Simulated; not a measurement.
The calculation used an electronic-structure code, DFT PBE, scalar-relativistic, plane waves, PAW. All cells share a 420 eV cutoff and Γ-centred k meshes spaced at most about 0.3 Å⁻¹ (about 0.25 or finer for metals, 2π included). No spin polarisation.

Temperature and zero-point effects are left out.

Problem. Order these relaxed structures of HfNiP₂ by energy, lowest first, with the energy over the lowest of them.
A. Space group P4/mmm (No. 123), tetragonal, a = 3.600 Å, c = 5.085 Å. Hf is surrounded by 6 P at 2.54–2.55 Å; around Ni lie 6 P at 2.54–2.55 Å; P on its first site has 2 Ni at 2.54 Å and 4 Hf at 2.55 Å; P on its second site is surrounded by 2 Hf at 2.54 Å and 4 Ni at 2.55 Å.
B. Space group Pmm2 (No. 25), orthorhombic, a = 3.305 Å, b = 3.423 Å, c = 5.250 Å. Hf has 6 P at 2.60–2.61 Å and 4 Ni at 3.04–3.17 Å; around Ni lie 6 P at 2.38–2.45 Å and 4 Hf at 3.04–3.17 Å; P on its first site is surrounded by 4 Ni at 2.45 Å, 2 Hf at 2.61 Å and 2 P at 2.77 Å; around P on its second site lie 2 Ni at 2.38 Å, 4 Hf at 2.60 Å and 2 P at 2.77 Å.
C. Space group P4/mmm (No. 123), tetragonal, a = 3.276 Å, c = 5.366 Å. Hf has 2 Ni at 2.68 Å, 8 P at 2.77 Å and 4 Hf at 3.28 Å; around Ni lie 8 P at 2.59 Å, 2 Hf at 2.68 Å and 4 Ni at 3.28 Å; P is surrounded by 1 P at 2.33 Å, 4 Ni at 2.59 Å and 4 Hf at 2.77 Å.

Solution. B (0 meV/atom), A (72 meV/atom), C (271 meV/atom). Counting P atoms around Hf and Ni (those within 1.25 times the shortest such distance or 1.15 times the sum of covalent radii): B has Hf 6, Ni 6; A has Hf 6, Ni 6; C has Hf 8, Ni 8. C holds P–P pairs (shortest 2.33 Å) (bonds between like non-metal atoms; other contacts aren't counted). Origin: A and C, invented; B, invented, then shaken at random and relaxed again. Shaken at random and relaxed again, C falls into B, 271 meV/atom lower, so it is a saddle point or a shallow minimum.

Spin–orbit coupling, which can matter for Hf, is left out. A magnetic state wasn't ruled out in cells without spin, among them Pmm2. Cells without such a test can be saddle points. Some types were kept out of the candidates beforehand, so the set may lack a known form.
